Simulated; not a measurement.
AlRh (CsCl type), relaxed and computed with several functionals (plane waves, PAW).

```tsv
functional	a (Å)	ΔH_f (eV/atom)	B₀ by P(V) fit (GPa)	K_Hill (GPa)	G_Hill (GPa)	highest Γ mode, no LO–TO term (cm⁻¹)	Θ_D (K)
r²SCAN	…	…	…	…	…	…	…
PBEsol	2.972	-1.09	212	212	104	289	502
LDA	2.948	-1.11	225	225	108	293	510
```

Question: Some entries are withheld; supply them.

Answer: 
- r²SCAN, a (Å): 2.977
- r²SCAN, ΔH_f (eV/atom): -1.17
- r²SCAN, B₀ by P(V) fit (GPa): 214
- r²SCAN, K_Hill (GPa): 214
- r²SCAN, G_Hill (GPa): 111
- r²SCAN, highest Γ mode, no LO–TO term (cm⁻¹): 290
- r²SCAN, Θ_D (K): 517

Standing as an ambient phase not checked: AlRh, CsCl type. Perhaps ordered models of mixed-site phases: AlRh, CsCl type. All cells were relaxed under the symmetry of their starts (and spin orders); stability against distortions was not tested throughout. Rows with no word on spin ran without spin polarisation. Spin–orbit coupling is left out wherever it is not named.

Potentials: the later of the program's two PAW sets.

The program is a plane-wave DFT code.

Formation energies count from the lowest solids of the elements computed at the same level, not from gases.
